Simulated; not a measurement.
## HOF: relaxation

input.yaml:

```yaml
crystal:
  lattice:
    - [2.962455, 0.0, 0.0]
    - [0.0, 2.962455, 0.0]
    - [0.0, 0.0, 4.916919]
  atoms:
    - { symbol: H, position: [0.0, 0.5, 0.2077] }
    - { symbol: H, position: [0.5, 0.0, 0.7923] }
    - { symbol: F, position: [0.0, 0.5, 0.6524] }
    - { symbol: F, position: [0.5, 0.0, 0.3476] }
    - { symbol: O, position: [0.0, 0.0, 0.0] }
    - { symbol: O, position: [0.5, 0.5, 0.0] }
  symmetry: { tolerance: 0.0003 }
kpoints:
  mp_grid: { grid: [8, 8, 5], shift: [0, 0, 0] }
magnetization:
  spin_polarized: false
scf:
  occupations: { method: fermi_dirac }
  lower_state_search: "off"
hamiltonian:
  pseudopotentials: { kind: paw }
  xc: r2scan
basis:
  ecutwfc: 500
  fft_grid_basis: typed
relax:
  max_steps: 60
output:
  forces: true
  stress: true
  eigenvalues: true
  bader: true
  populations: true
  elf: true
  write_potential: true
  volumetric_format: npy
  dos:
    e_range: [-12, 8]
    de: 0.05
    projected: { site_lists: { F: [F], H: [H], O: [O] } }
checkpoint:
  read: saved_state
```

The command:

```bash
dft run input.yaml --threads 2 --pin off --max-ram 3584MiB --backend cpu --events-out ev --progress --plain --runs-dir out
```

Origin of the cell: a known structure type with other elements, at an estimated volume, so it need not be a known compound.

The smearing width isn't typed, so it takes its default of 0.1 eV.

The saved state is a converged single point of the same cell.

Steps:

| step | ΔF (meV/atom) | max force component (eV/Å) | SCF iterations | step was |
| --- | --- | --- | --- | --- |
| 1 | 0.0 | 1.507 | 8 | accepted |
| 2 | -127.7 | 1.028 | 10 | accepted |
| 3 | -222.7 | 1.043 | 10 | accepted |
| 4 | -329.4 | 1.372 | 10 | accepted |
| 5 | -398.7 | 0.592 | 9 | accepted |
| 6 | -409.3 | 0.171 | 7 | accepted |
| 7 | -411.3 | 0.094 | 7 | accepted |
| 8 | -412.6 | 0.099 | 7 | accepted |
| 9 | -442.4 | 0.935 | 8 | accepted |
| 10 | -636.1 | 3.476 | 9 | accepted |
| 11 | -990.2 | 2.564 | 8 | accepted |
| 12 | -1024.7 | 0.866 | 5 | accepted |
| 13 | -1028.0 | 0.159 | 5 | accepted |
| 14 | -1028.5 | 0.040 | 5 | accepted |
| 15 | -1028.6 | 0.024 | 8 | accepted |
| 16 | -1028.6 | 0.002 | 8 | accepted |

Before:

Space group P4/nmm (No. 129); the run's cell has a = 2.962 Å, b = 2.962 Å, c = 4.917 Å, α = 90.00°, β = 90.00°, γ = 90.00°. Shortest distances: H–O 1.80 Å, O–O 2.09 Å, F–H 2.19 Å, F–O 2.26 Å, F–F 2.58 Å, H–H 2.93 Å.

The relaxed structure.

Space group P4/nmm (No. 129); the run's cell has a = 2.962 Å, b = 2.962 Å, c = 4.917 Å, α = 90.00°, β = 90.00°, γ = 90.00°. Shortest distances: F–H 0.94 Å, H–O 1.99 Å, O–O 2.09 Å, F–F 2.13 Å, F–O 2.71 Å, H–H 2.96 Å.

```yaml
crystal:
  lattice:
    - [2.96245, 0.00000, 0.00000]
    - [0.00000, 2.96245, 0.00000]
    - [0.00000, 0.00000, 4.91692]
  atoms:
    - { symbol: H, position: [0.00000, 0.50000, 0.26994] }
    - { symbol: H, position: [0.50000, 0.00000, 0.73006] }
    - { symbol: F, position: [0.00000, 0.50000, 0.46114] }
    - { symbol: F, position: [0.50000, 0.00000, 0.53886] }
    - { symbol: O, position: [0.00000, 0.00000, 0.00000] }
    - { symbol: O, position: [0.50000, 0.50000, 0.00000] }
```

- Free energy lowered by: 1028.6 meV/atom
- Final pressure: 6.30 GPa
- Relaxation steps listed: 16
- Gap on the mesh: none (metal)

Caveats: no spin, though holes on the anions or broken bonds may carry moments; the SCF threshold is looser than advised for a stress; the relaxation held the start's symmetry, so the end may be a saddle point.

It ran for 69 s on 2 threads of Arm Neoverse V2 (shared host), peak memory 0.45 GiB, from a saved density.
